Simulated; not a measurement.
**Be$_{2}$Ag: relaxation**

The input file (plane waves):

```yaml
crystal:
  lattice:
    - [-0.02208302, 3.15191693, 3.18794786]
    - [3.15763708, -0.03804104, 3.20390588]
    - [3.22323255, 3.23347142, -0.10363752]
  atoms:
    - { symbol: Ag, position: [0.01282, 0.9986, 0.997516] }
    - { symbol: Ag, position: [0.256966, 0.23857, 0.246355] }
    - { symbol: Be, position: [0.621768, 0.633442, 0.6187] }
    - { symbol: Be, position: [0.133886, 0.621807, 0.614696] }
    - { symbol: Be, position: [0.626465, 0.622307, 0.125816] }
    - { symbol: Be, position: [0.631551, 0.122279, 0.615299] }
kpoints:
  mp_grid: { grid: [5, 5, 5], shift: [0.5, 0.0, 0.5] }
magnetization:
  spin_polarized: false
scf:
  occupations: { method: fermi_dirac, width: 0.1374 }
  lower_state_search: "off"
hamiltonian:
  pseudopotentials: { kind: paw }
  xc: r2scan
basis:
  ecutwfc: 500
  fft_grid_basis: typed
relax:
  max_steps: 40
  cell: { p_target: 0.0 }
  f_tol: 0.03
output:
  forces: true
  stress: true
  eigenvalues: true
  populations: true
  elf: true
  write_potential: true
  volumetric_format: npy
  dos:
    e_range: [-12, 8]
    de: 0.05
    projected: { site_lists: { Ag: [Ag], Be: [Be] } }
  bader: false
checkpoint:
  read: saved_state
```

The command:

```bash
dft run input.yaml --threads 2 --pin off --max-ram 2560MiB --backend cpu --events-out ev --progress --plain --runs-dir out
```

Origin of the cell: a known structure type with other elements, at an estimated volume, so it need not be a known compound.

The saved state is a converged single point of the same cell.

Steps («new basis» is an SCF on plane waves selected anew at the same cell):

```json
{"step": "1", "ΔF (meV/atom)": "0.0", "max force component (eV/Å)": "0.419", "P (GPa)": "-2.82", "volume (Å³)": "66.75", "SCF iterations": "5", "step was": "accepted"}
{"step": "2", "ΔF (meV/atom)": "-14.9", "max force component (eV/Å)": "0.287", "P (GPa)": "1.60", "volume (Å³)": "64.29", "SCF iterations": "7", "step was": "accepted"}
{"step": "3", "ΔF (meV/atom)": "-17.8", "max force component (eV/Å)": "0.005", "P (GPa)": "0.14", "volume (Å³)": "64.94", "SCF iterations": "6", "step was": "accepted"}
{"step": "4", "ΔF (meV/atom)": "-17.8", "max force component (eV/Å)": "0.000", "P (GPa)": "0.00", "volume (Å³)": "65.01", "SCF iterations": "4", "step was": "accepted"}
{"step": "5", "ΔF (meV/atom)": "-17.8", "max force component (eV/Å)": "0.000", "P (GPa)": "-0.01", "volume (Å³)": "65.01", "SCF iterations": "6", "step was": "new basis"}
```

Step 1, with forces in eV/Å:

```xyz
6
Lattice="-0.022 3.152 3.188 3.158 -0.038 3.204 3.223 3.233 -0.104" Properties=species:S:1:pos:R:3:forces:R:3 pbc="T T T" step=1
Ag    6.368    3.228    3.137   -0.334   -0.388   -0.269
Ag    1.542    1.597    1.558    0.419    0.158    0.266
Be    3.981    3.936    3.948   -0.181    0.207   -0.080
Be    3.942    2.386    2.355    0.155   -0.023   -0.158
Be    2.357    2.358    3.978   -0.204   -0.057    0.168
Be    2.355    3.975    2.341    0.145    0.103    0.075
```

Step 2, with forces in eV/Å:

```xyz
6
Lattice="0.008 3.214 3.189 3.189 0.021 3.176 3.180 3.192 0.030" Properties=species:S:1:pos:R:3:forces:R:3 pbc="T T T" step=2
Ag    6.327    3.209    3.218    0.287    0.131   -0.044
Ag    1.588    1.625    1.608   -0.277   -0.206    0.044
Be    3.968    4.009    4.006   -0.036    0.068    0.008
Be    3.955    2.413    2.412    0.018   -0.023   -0.024
Be    2.375    2.420    3.994   -0.023    0.014   -0.005
Be    2.363    4.005    2.420    0.031    0.015    0.021
```

Step 3, with forces in eV/Å:

```xyz
6
Lattice="0.002 3.203 3.189 3.186 0.004 3.187 3.186 3.201 0.004" Properties=species:S:1:pos:R:3:forces:R:3 pbc="T T T" step=3
Ag    6.349    3.206    3.202    0.005    0.002    0.001
Ag    1.570    1.603    1.606   -0.005   -0.004   -0.001
Be    3.961    4.005    3.998   -0.002    0.002    0.000
Be    3.959    2.404    2.404    0.001   -0.001    0.000
Be    2.367    2.405    3.996    0.000    0.000    0.000
Be    2.367    4.004    2.405    0.001    0.001    0.000
```

Step 5, with forces in eV/Å:

```xyz
6
Lattice="0.000 3.201 3.187 3.187 0.000 3.187 3.187 3.201 0.000" Properties=species:S:1:pos:R:3:forces:R:3 pbc="T T T" step=5
Ag    6.350    3.202    3.198    0.000    0.000    0.000
Ag    1.570    1.601    1.604    0.000    0.000    0.000
Be    3.960    4.002    3.994    0.000    0.000    0.000
Be    3.960    2.402    2.401    0.000    0.000    0.000
Be    2.366    2.402    3.994    0.000    0.000    0.000
Be    2.366    4.002    2.401    0.000    0.000    0.000
```

| Property | Result |
| --- | --- |
| Free energy lowered by | 17.8 meV/atom |
| Volume change | -2.61 % |
| Final pressure | -0.01 GPa |
| Relaxation steps listed | 5 |

Caveats: the k mesh is coarse if the cell is a metal.

The run took 77 s on 2 threads of Intel(R) Xeon(R) Platinum 8259CL CPU @ 2.50GHz (Skylake/Cascade Lake), on a shared host, peak memory 0.65 GiB, from a saved density.
